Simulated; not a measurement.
Total density of states per atom from DFT-PBEsol with PAW potentials, in 0.25 eV bins, energy from the Fermi level:

| E (eV) | states/eV/atom |
|---|---|
| -7.85 | 0.17 |
| -7.60 | 0.18 |
| -7.35 | 0.20 |
| -7.10 | 0.21 |
| -6.85 | 0.21 |
| -6.60 | 0.22 |
| -6.35 | 0.24 |
| -6.10 | 0.26 |
| -5.85 | 0.28 |
| -5.60 | 0.26 |
| -5.35 | 0.27 |
| -5.10 | 0.31 |
| -4.85 | 0.38 |
| -4.60 | 0.37 |
| -4.35 | 0.45 |
| -4.10 | 0.70 |
| -3.85 | 0.91 |
| -3.60 | 0.61 |
| -3.35 | 0.72 |
| -3.10 | 1.67 |
| -2.85 | 1.81 |
| -2.60 | 1.38 |
| -2.35 | 1.58 |
| -2.10 | 1.10 |
| -1.85 | 1.77 |
| -1.60 | 2.55 |
| -1.35 | 2.31 |
| -1.10 | 1.64 |
| -0.85 | 0.67 |
| -0.60 | 0.52 |
| -0.35 | 0.46 |
| -0.10 | 0.45 |
| 0.15 | 0.51 |
| 0.40 | 0.33 |
| 0.65 | 0.32 |
| 0.90 | 0.34 |
| 1.15 | 0.30 |
| 1.40 | 0.26 |
| 1.65 | 0.23 |
| 1.90 | 0.21 |
| 2.15 | 0.30 |
| 2.40 | 0.39 |
| 2.65 | 0.40 |
| 2.90 | 0.31 |
| 3.15 | 0.26 |
| 3.40 | 0.23 |
| 3.65 | 0.25 |
| 3.90 | 0.29 |
| 4.15 | 0.39 |
| 4.40 | 0.44 |
| 4.65 | 0.44 |

Task: Pick the material that matches.
(A) Si2Ni, P6/mmm (Ni on 1a, Si on 2d)
(B) AlBN2, chalcopyrite
(C) Rh, fcc (Cu type)
(D) AlNi, Cmcm (Al on 4c, Ni on 4c)

Result: D, AlNi, Cmcm (Al on 4c, Ni on 4c). Within 0.5 eV of the Fermi level: Ni 3d 49 %, Al 3p 36 %, Al 3s 5 %. Projections are on Löwdin-orthogonalised atomic valence shells; empty p or d shells of many metals are not among them.

The start of the workflow was typed in or built on a structure type; neither database checked (COD, Materials Project) lists it. It is not the phase usual at ambient conditions (space group No. 221). The PBEsol relaxation kept the symmetry of its start; whether a distortion lowers the energy is not shown. The workflow began spin-polarised and lost its moments.

Potentials: the earlier of the program's two PAW sets. The files were generated under PBE; for other functionals the program regenerates the frozen cores, and for LDA and PBEsol the local potential too.
